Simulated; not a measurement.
SiO₂ in space group Fd-3m (No. 227; Si on 8a, O on 16c), the unnamed program at the PBE level (PAW), all energies at zero smearing, with the estimated change up to a 700 eV cutoff added, with one set of potentials and settings (totals compare only within such a set). Cell of 6 atoms (2 Si, 4 O): -3548.139 eV.

```tsv
element	reference phase	E (eV/atom)
Si	Fd-3m, 2 atoms in the cell	-635.8096
O	C2/m, 4 atoms in the cell, spin-polarised	-565.0000
```

Formation energy per atom, worked out: (-3548.139 − 2×(-635.8096) − 4×(-565.0000))/6 = -2.753 eV/atom (-266 kJ per mol of atoms), at 0 K, without zero-point energy or fitted corrections.

This is a known high-temperature phase of the composition, computed here at zero pressure and temperature. Symmetry was held in the PBE relaxation; whether a distortion lowers the energy is not shown. The references are the lowest solids computed at this level, not always the standard phases (solids in place of the gases).

Potentials: the later of the program's two PAW sets.
